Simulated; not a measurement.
The relaxed structure here is a generated cell of Mo: the first start was made by placing the elements on the sites of a structure type, and the end was not matched to a known phase here, so it may be hypothetical. Known forms of Mo include space group No. 229.

The end point of a relaxation of Mo. Space group P6₃/mmc (No. 194), AFLOW prototype A_hP4_194_ac (A3', as in La). These are r2SCAN (plane waves to 500 eV, PAW, scalar-relativistic) values and carry that method's errors.

```cif
data_Mo4
_chemical_formula_sum 'Mo4'
_space_group_name_H-M_alt 'P63/mmc'
_space_group_IT_number 194
_space_group_name_Hall '-P 6c 2c'
_cell_length_a 2.75082
_cell_length_b 2.75082
_cell_length_c 9.72538
_cell_angle_alpha 90.000
_cell_angle_beta 90.000
_cell_angle_gamma 120.000
loop_
_atom_site_label
_atom_site_type_symbol
_atom_site_symmetry_multiplicity
_atom_site_Wyckoff_symbol
_atom_site_fract_x
_atom_site_fract_y
_atom_site_fract_z
_atom_site_occupancy
Mo1 Mo 2 a 0.00000 0.00000 0.00000 1
Mo2 Mo 2 c 0.33333 0.66667 0.25000 1
```

```yaml
volume_per_atom: 15.93 Å³
band_gap: no gap (metallic)
Density of states at the Fermi level: about 1.2 states/eV/atom (0.05 eV Fermi–Dirac broadening, 19×19×5 k-mesh)
shortest_distances: Mo–Mo 2.75 Å
k-mesh: 19×19×5
```

No spin polarisation in the result.

The run could not lower the symmetry of its start; a shaken copy of this end point relaxes with r2SCAN to Im-3m (No. 229), 0.48 eV/atom lower.
